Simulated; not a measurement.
**Property card for NaTaO3**

NaTaO3:
```
CELL_PARAMETERS angstrom
      3.97692     0.00000     0.00000
      0.00000     3.97692     0.00000
      0.00000     0.00000     3.97692
ATOMIC_POSITIONS crystal
  Na 0.00000 0.00000 0.00000
  Ta 0.50000 0.50000 0.50000
  O  0.50000 0.00000 0.50000
  O  0.00000 0.50000 0.50000
  O  0.50000 0.50000 0.00000
```

Space group Pm-3m (No. 221), cubic perovskite; conventional cell a = b = c = 3.977 Å, α = β = γ = 90.00°.

Method: the unnamed program at the PBE level (PAW). The cell and atoms are relaxed at this level. Other levels are named where they apply.

**Cell and energy**

```json
{
  "volume_per_atom": "12.58 Å³",
  "density": "6.65 g/cm³",
  "Formation energy from the elements (no fitted shifts)": "-2617 meV/atom"
}
```

**Electronic structure**

```json
{
 "band_gap": "2.32 eV (indirect)",
 "valence_band_maximum": "at R",
 "conduction_band_minimum": "at Γ",
 "smallest_direct_gap_on_the_standard_path": "3.06 eV",
 "Electron effective mass, band 1 of 3 at the edge": "11 along [100], 0.61 along [110], 0.46 along [111] (mₑ)",
 "Electron effective mass, band 2 of 3 at the edge": "0.28 along [100], 0.49 along [110], 0.39 along [111] (mₑ)",
 "Electron effective mass, band 3 of 3 at the edge": "0.28 along [100], 0.28 along [110], 0.39 along [111] (mₑ)"
}
```

**Mechanics**

```json
{
 "Bulk modulus (Birch–Murnaghan fit)": "194 GPa",
 "Pressure derivative B′": "4.4"
}
```

The workflow started from a Materials Project entry (that database holds measured and hypothetical structures alike); the Crystallography Open Database files this formula in space group No. 221, but the cells were not matched. Its standing as an ambient phase is unchecked. Symmetry was held in the PBE relaxation; its stability against distortions is not shown here. The run is not spin-polarised. The references are the lowest solids computed at this level, not always the standard phases (solids in place of the gases). Spin–orbit coupling is left out wherever it is not named.

Potentials: the later of the program's two PAW sets.
